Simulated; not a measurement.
Here is the system:

NbCuN₂:
Space group R-3m, hexagonal axes (No. 166); a = b = 3.121 Å, c = 17.300 Å, α = β = 90.00°, γ = 120.00°

```json
[
 {"atom": "Nb", "site": "3b", "symmetry": "-3m", "x": "0.0000", "y": "0.0000", "z": "0.5000"},
 {"atom": "Cu", "site": "3a", "symmetry": "-3m", "x": "0.0000", "y": "0.0000", "z": "0.0000"},
 {"atom": "N", "site": "6c", "symmetry": "3m", "x": "0.0000", "y": "0.0000", "z": "0.1053"}
]
```
(The calculation used a cell of 4 atoms; values per cell refer to that cell.)

This is the PBEsol-relaxed structure.

Problem. All from DFT-PBEsol with PAW potentials, unless another level is named. Estimate the highest zone-centre frequency (without LO–TO term).

Solution. 774 cm^-1.

Problem. Give the bulk modulus (Birch–Murnaghan fit).

Solution. 2090 kbar.

The start of the workflow was typed in or built on a structure type; neither database checked (COD, Materials Project) lists it. Whether it is the stable phase at ambient conditions was not checked. Symmetry was held in the PBEsol relaxation; of distortions, only those at the zone centre were tested. The workflow began spin-polarised and lost its moments.

Potentials: the earlier of the program's two PAW sets. The files were generated under PBE; for other functionals the program regenerates the frozen cores, and for LDA and PBEsol the local potential too.
